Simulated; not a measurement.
**Which arrangement of a defect in wurtzite AlN is lowest?**

Calculated with an electronic-structure code (density functional theory, PAW, plane waves); no spin–orbit coupling unless a column names it. Supercell Al46N48Sb, charge 0, a = 9.341 Å, b = 10.787 Å, c = 9.967 Å, α = 90.00°, β = 90.00°, γ = 90.00°, the single k point (¼, ¼, ¼) without its symmetry partners. All starts hold the same atoms, so total energies compare directly. Each was relaxed with PBEsol in a fixed cell; other functionals are single points on PBEsol atoms.

Starts (places in fractions of the cell):
- start 1: Sb started on an Al site and an Al vacancy, 3.11 Å apart on the ideal sites at (0.500, 0.417, 0.498; 0.333, 0.167, 0.498)
- start 2: Sb started on an Al site and an Al vacancy, 3.07 Å apart on the ideal sites at (0.500, 0.417, 0.498; 0.333, 0.333, 0.248)
- start 3: Sb started on an Al site and an Al vacancy, 7.98 Å apart on the ideal sites at (0.500, 0.417, 0.498; 0.167, 0.917, 0.999)
- start 4: Sb started on an Al site and an Al vacancy, 4.37 Å apart on the ideal sites at (0.500, 0.417, 0.498; 0.500, 0.083, 0.248)

Problem. Which start is likely to end lowest, and by about how much?

Solution. PBEsol: start 2, by 0.03 eV over the next; HSE06: start 2, by 0.04 eV over the next of those run.

```tsv
start	PBEsol energy above the lowest (eV)	HSE06 energy above the lowest (eV)	moment (μB; PBEsol, HSE06)	nearest atoms at the end (Å)
start 1	0.03	0.04	1.0; 1.0	N 1.91, N 1.99, N 2.01, N 2.02
start 2	0.00	0.00	1.0; 1.0	N 1.91, N 1.99, N 2.00, N 2.07
start 3	1.11	–	1.0; –	N 1.98, N 1.98, N 1.98, N 2.00
start 4	0.94	–	1.0; –	N 1.97, N 1.97, N 1.99, N 2.00
```

The functionals agree on the lowest. The two lowest structures lie within 0.04 eV by HSE06, inside the errors of such a cell.

Nearest atoms count from the first placed atom, else from the first vacant site. Each end is a point of small forces, not tested as a minimum, and a lower structure may exist that no start reached.

Wall-clock times with 95 atoms in the input: PBEsol relaxation (4 runs), 17 to 64 s each; HSE06 single point (2 runs), 2.7 to 3.1 min each. They ran on one NVIDIA H100 GPU, with 2 threads of AMD EPYC 7R13. Launch command of the longest: `dft run in.yaml --threads 2 --pin off --max-ram 20900MiB --runs-dir r --events-out ev --progress --plain --backend cuda --devices 0, --max-vram 18GiB`. The times give a sense of scale, and aren't a controlled comparison. The hosts were shared with other jobs. The program was a development build.
